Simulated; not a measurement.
YN (rock salt, Fm-3m), DFT-PBE with PAW potentials: ε∞ = 12.7, cell volume 29.52 Å³. Infrared-active transverse modes:

```tsv
ω_TO (cm⁻¹)	oscillator strength S_xx (e²/amu)
159.5	1.707
```

Problem. Compute the static dielectric constant.

Solution. Each mode adds (4.921e7/V) S/ω²: 111.83. So ε0 = 125.

Problem. What LO frequency does the Lyddane–Sachs–Teller relation give?

Solution. ω_LO = ω_TO √(ε0/ε∞) = 499 cm⁻¹.

The PBE relaxation kept the symmetry of its start; phonons on a q-mesh show no instability. No spin polarisation was allowed. Spin–orbit coupling is left out wherever it is not named.

Potentials: the later of the program's two PAW sets.
